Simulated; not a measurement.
input.yaml:

```yaml
crystal:
  lattice:
    - [4.1872901819, 0.0, 0.0]
    - [-2.0936450909, 3.6262996705, 0.0]
    - [0.0, 0.0, 3.9213414192]
  atoms:
    - { symbol: Pa, position: [0.0, 0.0, 0.0], spin: 0.05 }
    - { symbol: Au, position: [0.6666666667, 0.3333333333, 0.5] }
    - { symbol: Si, position: [0.3333333333, 0.6666666667, 0.5] }
basis:
  ecutwfc: 420
  ecutrho_ratio: 4
kpoints:
  mp_grid: { grid: [8, 8, 8] }
hamiltonian:
  xc: pbesol
scf:
  occupations: { method: gaussian, width: 0.05 }
output:
  forces: true
  stress: true
  eigenvalues: true
  populations: true
magnetization:
  spin_polarized: true
relax:
  f_tol: 0.01
  max_steps: 40
  cell: { stress_tol: 0.1, fix: [volume] }
```

Launched as:
```sh
dft run input.yaml --threads 4 --pin off --max-ram 4096MiB --backend cpu --events-out ev --progress --plain --runs-dir out
```

The structure was built from a prototype; whether the compound forms in it isn't claimed.

**Question.** What will the run give?

**Answer.** Energy lowered by 0.0 meV/atom, pressure 0.6 GPa, gap on the mesh 0.10 eV (close to the smearing width), no spin moment left (PBEsol, scalar-relativistic).

The output:

```
band count auto-derived: 28 (N_el = 36.0; filled up to band 18; 23 by the electrons, moments and atoms)
Pseudopotentials: kind: paw
Pseudopotential: Pa, paw, valence charge 13, recommended cutoff 420 eV (normal), Pa.paw
Pseudopotential: Au, paw, valence charge 19, recommended cutoff 420 eV (normal), Au.paw
Pseudopotential: Si, paw, valence charge 4, recommended cutoff 420 eV (normal), Si.paw
Crystal: 3 atoms, lattice volume = 59.543 Å³
Basis set: ecut = 420 eV, 1147 PW (Γ), exchange–correlation on 60×60×54 points (8 copies of the dense FFT grid, shifted against one another)
Bands: 28, of which v1, the nominal top of the filled ones, is band 18 counted from 1 (17 counted from 0)
Symmetry: 12 space group operations
Space group: P-6m2 (ITA 187), of the structure as read, at distance tolerance 3.9e-5 Å
Magnetic group: BNS 187.209 (UNI 1439), of the structure as read, at distance tolerance 3.9e-5 Å
k-points: 50 of 512 (time reversal used)
Initial density: superposition of atomic densities (chi_scale 0.1, normalization cell, long waves kept (reshape's long-wave potential 0.00 eV rms))
Starting moments: Σ|m| = 0.05 μB on 1 of 3 sites
Initial wavefunctions: pseudopotential atomic-orbital guess
Functional: x = pbesol(κ = 0.804, μ = 0.12346), c = pbesol(β = 0.046)
```

SCF trace (energy estimate counted from the last row; the run made several SCF loops, for ionic steps, more bands or searches for a lower state, numbered loop.iteration):
```tsv
iteration	ΔE (eV)	density residual (eV)
1.1	-9.421	5.89e1
1.2	-1.322	6.72e0
1.3	-0.054	4.39e-1
1.4	-0.019	2.08e-1
1.5	-5.3e-04	5.62e-2
1.6	3.0e-04	2.62e-3
1.7	2.8e-05	1.10e-5
1.8	2.1e-05	8.98e-6
1.9	2.2e-05	1.88e-6
1.10	2.2e-05	7.06e-9
1.11	2.2e-05	8.50e-8
2.1	-5.0e-06	1.14e-5
2.2	-3.0e-06	1.86e-6
…	…	…
3.2	0.000	7.52e-9
3.3	0.000	1.28e-10
3.4	0.000	5.56e-12
3.5	0.000	2.72e-11
```

```
SCF converged after 5 iterations
Magnetization: 0.0000 μB (18.0000 up, 18.0000 down)
Absolute magnetization: 0.0000 μB (∫|ρ↑−ρ↓|, with the PAW one-centre terms)
Per-site moments (μB) at R_I (Å): [(0.00000, 1.28387), (0.00000, 0.99767), (0.00000, 0.99767)]
Free energy (F): -27097.102126 eV
E sigma→0 (E₀):  -27097.101943 eV
Entropy (-TS):   -0.000366 eV (-0.122 meV/atom)
Fermi energy:    16.965841 eV
--- Forces (eV/Å), atoms counted from 1 ---
  atom   1  Pa     0.00000000     0.00000000     0.00000000
  atom   2  Au     0.00000000     0.00000000     0.00000000
  atom   3  Si     0.00000000     0.00000000     0.00000000
--- Stress (GPa, compression-positive) ---
        0.558874       0.000000       0.000000
        0.000000       0.558874       0.000000
        0.000000       0.000000       0.555415
  P = ⅓ Tr σ = 0.5577 GPa (5.577 kbar)
--- Band table (eV; the first three rows and the last of 100) ---
  k-point 0 ↑: bands = ["-90.2156", "-41.6460", "-41.6460", "-41.4118", "-25.3951", "-1.6825", "-1.6661", "-1.6661", "6.1263", "10.1417", "10.1417", "10.7218", "11.2700", "11.2700", "15.6192", "15.9115", "15.9115", "16.2267", "17.4683", "17.4683", "17.5185", "17.6067", "17.6067", "17.8567", "19.2252", "20.1875", "20.1906", "20.1906"]
  k-point 1 ↑: bands = ["-90.2156", "-41.6460", "-41.6460", "-41.4120", "-25.3920", "-1.8020", "-1.6564", "-1.6564", "6.3688", "10.0811", "10.0811", "10.8321", "11.2658", "11.2658", "15.4735", "15.9669", "15.9669", "16.0540", "17.4742", "17.4790", "17.4790", "17.6690", "17.6690", "17.8583", "18.9964", "19.8345", "19.8345", "20.5039"]
  k-point 2 ↑: bands = ["-90.2156", "-41.6460", "-41.6460", "-41.4127", "-25.3845", "-2.0707", "-1.6329", "-1.6329", "6.9750", "9.9569", "9.9569", "11.1320", "11.2219", "11.2219", "14.4040", "16.1165", "16.1165", "16.3784", "17.3669", "17.5429", "17.5429", "17.8325", "17.8325", "17.8622", "19.1439", "19.3049", "19.3049", "20.7802"]
  k-point 49 ↓: bands = ["-90.2156", "-41.6469", "-41.6465", "-41.4134", "-25.3604", "-2.1946", "-1.9439", "-1.8257", "8.0099", "10.0492", "10.9383", "10.9608", "11.3585", "12.1357", "12.3404", "15.1121", "15.1519", "16.4457", "17.1992", "17.3201", "17.3578", "17.6855", "17.7098", "17.7583", "17.8011", "21.4418", "21.6901", "22.4268"]
--- Relaxed structure (2 steps of the walk, 2 accepted, 1 SCFs on fresh bases) ---
  F+E_penalty+E_count = -27097.10212620 eV   max|allowed force component| = 5.243e-17 eV/Å   (the final SCF, on the basis selected at the relaxed cell)
  cell:  # Å, volume = 59.5431 Å³
    - [4.18911, 0.00000, 0.0]
    - [-2.09455, 3.62787, 0.0]
    - [0.0, 0.0, 3.91794]
  atoms:
    - { symbol: Pa, position: [0.00000, 0.00000, 0.0] }
    - { symbol: Au, position: [0.66667, 0.33333, 0.5] }
    - { symbol: Si, position: [0.33333, 0.66667, 0.5] }
--- Löwdin populations: 3 sites ---
  site symbol       q [e]    m [muB]
     0     Pa     13.5573     0.0000
     1     Au     18.0648     0.0000
     2     Si      4.1457     0.0000
```

For elements this heavy, spin–orbit coupling would shift levels and gaps; it isn't included here. The starting moments died out; a magnetic state reached from other starts isn't excluded. For this crystal the k-mesh misses a band edge: under PBEsol at the relaxed cell a band path gives a gap of zero (metallic) where the mesh alone gives 0.10 eV, so gaps on the mesh are upper bounds.

Time and hardware: of two timed runs behind this (inputs of 3 atoms), the shorter took 24 s of wall time and the longer 37 s, on 4 threads (processor not recorded). Of these: PBEsol fixed-volume relaxation, 24 s. The program was a development build.
